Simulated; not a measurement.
An elastic tensor (GPa, Voigt order, standard axes) from DFT-PBEsol with PAW potentials:

|  | 1 | 2 | 3 | 4 | 5 | 6 |
|---|---|---|---|---|---|---|
| 1 | 496 | 173 | 173 | 0.0 | 0.0 | 0.0 |
| 2 | 173 | 496 | 173 | 0.0 | 0.0 | 0.0 |
| 3 | 173 | 173 | 496 | 0.0 | 0.0 | 0.0 |
| 4 | 0.0 | 0.0 | 0.0 | 107 | 0.0 | 0.0 |
| 5 | 0.0 | 0.0 | 0.0 | 0.0 | 107 | 0.0 |
| 6 | 0.0 | 0.0 | 0.0 | 0.0 | 0.0 | 107 |

Task: Which of these materials gives this?
A. Mo, bcc (W type)
B. Be, bcc (W type)
C. ZrMo, CsCl type
D. TeMo, CsCl type

Result: A, Mo, bcc (W type)

Space group Im-3m (bcc (W type)). The cell was relaxed with PBEsol under the symmetry of its start. The run is not spin-polarised. As this level gives no gap, shear constants depend on the k-mesh and smearing (Fermi–Dirac, 0.1 eV here).

Potentials: the earlier of the program's two PAW sets. The files were generated under PBE; for other functionals the program regenerates the frozen cores, and for LDA and PBEsol the local potential too.
